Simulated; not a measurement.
Be12W:
```
Be12W
1.0
   -3.58582     3.58582     2.09082
    3.58582    -3.58582     2.09082
    3.58582     3.58582    -2.09082
Be W
12 1
Direct
  0.35060   0.00000   0.35060
  0.64940   0.00000   0.64940
  0.50000   0.50000   0.50000
  0.00000   0.50000   0.00000
  0.00000   0.64940   0.64940
  0.00000   0.35060   0.35060
  0.28939   0.50000   0.78939
  0.71061   0.50000   0.21061
  0.50000   0.00000   0.00000
  0.00000   0.00000   0.50000
  0.50000   0.28939   0.78939
  0.50000   0.71061   0.21061
  0.00000   0.00000   0.00000
```

This is the PBEsol-relaxed structure.

Task: All from plane-wave PAW PBEsol, unless another level is named. Predict the highest zone-centre frequency.

Result: 851 cm⁻¹.

Task: Next, the Debye temperature from the elastic constants?

Result: 964 K.

Space group I4/mmm. The first step of the workflow began from a Materials Project structure, measured or hypothetical; the Crystallography Open Database copy checked does not list it. Its standing as an ambient phase is unchecked. Symmetry was held in the PBEsol relaxation; of distortions, only those at the zone centre were tested. No spin polarisation was allowed. As this level gives no gap, shear constants depend on the k-mesh and smearing (Fermi–Dirac, 0.1 eV here). As this level gives no gap, phonon frequencies hold no LO–TO term and depend on the k-mesh and smearing (Fermi–Dirac, 0.1 eV here). Scalar-relativistic: spin–orbit coupling is off unless named, which matters more the heavier the elements.

Potentials: the later of the program's two PAW sets.
